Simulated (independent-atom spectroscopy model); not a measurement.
Na₂WO₄: electron backscattering and penetration

Material: Na₂WO₄, density 5.131 g/cm³ (from a cell in the Crystallography Open Database). Simulated by single-scattering Monte Carlo in a thick homogeneous target (6000 tracks per energy, so values carry statistical noise): Dirac partial-wave elastic cross sections of free atoms and continuous slowing down by the Joy-Luo formula, without straggling or secondary electrons. Tracks are followed down to 3 % of the beam energy or 100 eV, whichever is larger.

Beam tilt 60° from the normal.

```tsv
beam (keV)	backscatter coefficient	mean exit energy / beam energy	depth holding 99 % of tracks (nm)	median deposition depth (nm)	radius holding 90 % of exits (nm)
2	0.45	0.72	47	11	29
10	0.51	0.77	540	140	340
15	0.52	0.78	1000	270	630
```

Run: 0.59 s of CPU time on 1 thread of Intel(R) Xeon(R) Processor @ 2.60GHz (shared host), peak memory 0.87 GiB.
